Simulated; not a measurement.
## TaAl3N4: balancing the decomposition

These are results of DFT PBE, scalar-relativistic, plane waves, PAW, not measurements. All cells share a 420 eV cutoff and Γ-centred k meshes spaced at most about 0.3 Å⁻¹ (about 0.25 or finer for metals, 2π included). No spin polarisation.

Formation energies are uncorrected and refer to the elements' standard structures at the same level (N₂ as a molecule).

Temperature and zero-point effects are left out. These runs have no spin–orbit coupling, which can matter for Ta.

A trial structure of TaAl3N4 (reached from: Ta and Al ordered on rock salt sites; relaxed: space group Pmmm (No. 47), a = 2.894 Å, b = 4.209 Å, c = 6.051 Å) has a formation energy of -0.932 eV/atom. At its composition the lowest mixture among the elements and 11 reference phases computed alike (others may be missing) consists of these:

```tsv
phase	source	ΔE_f (eV/atom)
AlN (P6_3mc)	COD	-1.368
TaN (P-62m)	Materials Project	-1.164
```

Problem. Write the balanced decomposition and find its energy per atom, per formula unit and per mole of formula units.

Solution. Balancing Ta, Al and N gives TaAl3N4 → 3 AlN + TaN. The left side holds 8 atoms, and the products take 6/8 (AlN) and 2/8 (TaN) of them. The mixture therefore lies at 6/8 × (-1.368) + 2/8 × (-1.164) = -1.317 eV/atom. The reaction energy is -1.317 − (-0.932) = -0.385 eV/atom. Times 8 atoms that is -3.080 eV per TaAl3N4, and times 96.485 it is -297 kJ per mole of TaAl3N4. Decomposition is downhill, so the trial structure is unstable against this mixture.
